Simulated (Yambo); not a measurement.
BSE-type run in Yambo on GaAlN2 (space group P-4m2, No. 115) under isotropic strain of -3 % on all lattice vectors, at zero momentum.

Quantum ESPRESSO step (PBE, PseudoDojo stringent norm-conserving files, scalar-relativistic):
```
&CONTROL
  calculation = 'nscf'
  pseudo_dir = './pseudo'
  outdir = './out'
/
&SYSTEM
  ibrav = 0
  nat = 4
  ntyp = 3
  ecutwfc = 114.0
  ecutrho = 456.0
  occupations = 'fixed'
  force_symmorphic = .true.
  nbnd = 37
/
&ELECTRONS
  conv_thr = 4e-09
  diago_full_acc = .true.
  diago_thr_init = 1e-08
/
ATOMIC_SPECIES
N 14.0070 N.upf
Al 26.9815 Al.upf
Ga 69.7230 Ga.upf
CELL_PARAMETERS angstrom
  3.048684620045   0.000000000000   0.000000000000
  0.000000000000   3.048684620045   0.000000000000
  0.000000000000   0.000000000000   4.291176036944
ATOMIC_POSITIONS crystal
N   0.500000000000   0.000000000000   0.739408115500
N   0.000000000000   0.500000000000   0.260591884500
Al   0.500000000000   0.500000000000   0.500000000000
Ga   0.000000000000   0.000000000000   0.000000000000
K_POINTS automatic
8 8 6 0 0 0
```

Yambo input:
```
rim_cut
optics
bse
bss
dipoles
em1s
RandQpts= 1000000
RandGvec= 1 Ry
FFTGvecs= 40 Ry
Chimod= "HARTREE"
BSKmod= "SEX"
BSEmod= "resonant"
BSSmod= "hs"
BSENGexx= 15 Ry
BSENGBlk= 4 Ry
% KfnQP_E
 1.342 | 1.0 | 1.0 |
%
% BSEQptR
 1 | 1 |
%
% BSEBands
 13 | 20 |
%
% BEnRange
 0.0 | 11.6 | eV
%
% BDmRange
 0.15 | 0.15 | eV
%
BEnSteps= 232
% BLongDir
 1.0 | 0.0 | 0.0 |
%
BSHayTrs= -0.02
BSSNEig= 24
WRbsWF
% BndsRnXs
 5 | 33 |
%
NGsBlkXs= 4 Ry
% LongDrXs
 1.0 | 1.0 | 1.0 |
%
```

From the report:

The dimension is k points × valence × conduction bands = 384 × 5 × 3 = 5760.
```
   [SLEPC] Approach                          : Krylov-Schur
   [SLEPC] Number of requested eigenvalues   :  24
   [SLEPC] Number of eigenvalues        [NEV]:  24
    [K] Dimension                                    :   5760
    [K] Bands                                        :  13  20
    [K] Exchange res                                 : yes
    [K] Correlation res                              : yes
    [K] W interaction is bare                        : no
    [K] RL vectors exchange                          :  263
    [K] RL vectors correlation                       :   41
    [W] Matrix size                                  :   41
    [W] Bands                                        :    5   33
    [W] Coulomb Cutoff                               : none
    [W] Hxc Kernel                                   : HARTREE
```

Spin-orbit coupling is not included.

Geometry strained from the cell relaxed with PBEsol, atoms relaxed again.

The structure is a Materials Project entry; no match was found in the copy of COD used, and its stability was not checked.
